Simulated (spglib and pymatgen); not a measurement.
Space group I4/mmm (No. 139); a = b = 4.3089 Å, c = 10.1415 Å, α = β = γ = 90.00°

| atom | site | symmetry | x | y | z |
|---|---|---|---|---|---|
| La | 2a | 4/mmm | 0.0000 | 0.0000 | 0.0000 |
| Ge | 4e | 4mm | 0.0000 | 0.0000 | 0.3627 |
| Ru | 4d | -4m2 | 0.0000 | 0.5000 | 0.2500 |

All Ge atoms are moved by 0.15 Å along [110], the rest is kept.

Task: Give the symmetry of the changed crystal and its independent sites.

Result: Orthorhombic, point group mm2 (order 4, from 16), Pearson symbol oF20. Sites in one of the equivalent settings:

Space group Fmm2 (No. 42); a = 6.0937 Å, b = 10.1415 Å, c = 6.0937 Å, α = 90.00°, β = 90.00°, γ = 90.00°

```tsv
atom	site	symmetry	x	y	z
La	4a	mm2	0.0000	0.0000	0.0000
Ge	8c	m..	0.0000	0.3627	0.0246
Ru	8b	..2	0.2500	0.2500	0.2500
```

Coordinates from mp-19900 of the Materials Project (computed, not measured). (spglib and pymatgen; tolerance 0.01 Å.)
